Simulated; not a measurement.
Sc$_{2}$F$_{2}$N:
```
CELL_PARAMETERS angstrom
      3.19620     0.00000     0.00000
     -1.59810     2.76799     0.00000
      0.00000     0.00000    36.00000
ATOMIC_POSITIONS crystal
  F  0.33333 0.66667 0.43287
  Sc 0.66667 0.33333 0.46602
  N  0.00000 0.00000 0.50000
  Sc 0.33333 0.66667 0.53398
  F  0.66667 0.33333 0.56713
```
Free-standing layer in the xy plane with vacuum along z and no interaction between images.

Relaxed with PBE.

### Question
Tabulate the total density of states from PBE (plane waves, PAW).

### Answer
States/eV per cell of 5 atoms, means over 0.25 eV bins, energy of the bin centre from the Fermi level.

```csv
E (eV),total
-7.85,8.03
-7.60,5.80
-7.35,10.06
-7.10,23.25
-6.85,0.00
-6.60,0.00
-6.35,0.00
-6.10,0.00
-5.85,0.00
-5.60,0.00
-5.35,0.32
-5.10,4.03
-4.85,1.82
-4.60,1.98
-4.35,9.61
-4.10,2.63
-3.85,2.90
-3.60,0.71
-3.35,0.00
-3.10,0.00
-2.85,0.00
-2.60,0.00
-2.35,0.00
-2.10,0.00
-1.85,0.00
-1.60,0.00
-1.35,0.00
-1.10,0.00
-0.85,0.83
-0.60,1.01
-0.35,1.10
-0.10,1.21
0.15,1.39
0.40,1.37
0.65,1.47
0.90,2.01
1.15,1.89
1.40,1.67
1.65,1.54
1.90,2.38
2.15,7.85
2.40,8.14
2.65,9.33
2.90,7.06
3.15,6.53
3.40,3.71
3.65,2.99
```

Space group P-3m1 (M2XT2 MXene (fcc sites)-type). The layer was typed in or built on a layer type; whether it exists free-standing was not checked. The PBE relaxation kept the symmetry of its start; its stability against distortions is not shown here. The workflow began spin-polarised and lost its moments.

Potentials: the later of the program's two PAW sets.
